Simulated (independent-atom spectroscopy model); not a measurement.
X-ray reflectivity of B₄C / GaP / In / NiO / GaAs

Simulated: specular X-ray reflectivity by Parratt recursion with Névot-Croce roughness and Henke factors; no beam divergence or background; θ is the grazing angle of incidence, not 2θ. Photon energy 10000 eV; layers from the top.

```tsv
layer	density (g/cm³)	thickness (nm)	roughness of its top (nm)
B₄C	2.31	2.66	0.42
GaP	3.55	18.8	0.66
In	7.3	2.02	0.14
NiO	5.93	13.1	0.49
GaAs	5.32	substrate	0.68
```

(θ (°), log₁₀ R): (0.070, 0.00), (0.090, 0.00), (0.110, -0.01), (0.130, -0.01), (0.150, -0.01), (0.170, -0.02), (0.190, -0.03), (0.210, -0.06), (0.230, -0.25), (0.250, -0.42), (0.270, -0.33), (0.290, -0.51), (0.310, -1.05), (0.330, -1.96), (0.350, -2.07), (0.370, -1.95), (0.390, -1.73), (0.410, -1.63), (0.430, -1.74), (0.450, -2.09), (0.470, -2.55), (0.490, -2.58), (0.510, -2.47), (0.530, -2.50), (0.550, -2.56), (0.570, -2.60), (0.590, -2.71), (0.610, -2.91), (0.630, -3.01), (0.650, -2.85), (0.670, -2.73), (0.690, -2.76), (0.710, -2.93), (0.730, -3.24), (0.750, -3.64), (0.770, -3.94), (0.790, -3.75), (0.810, -3.40), (0.830, -3.17), (0.850, -3.09), (0.870, -3.17), (0.890, -3.41), (0.910, -3.80), (0.930, -4.03), (0.950, -3.87), (0.970, -3.70), (0.990, -3.61), (1.010, -3.57), (1.030, -3.61), (1.050, -3.76)

The reflectivity stays below one half from 0.25° on. Away from its ends the grid shows 6 minima deeper than 0.02 in log₁₀ R, and log₁₀ R is -3.8 at 1.05°.
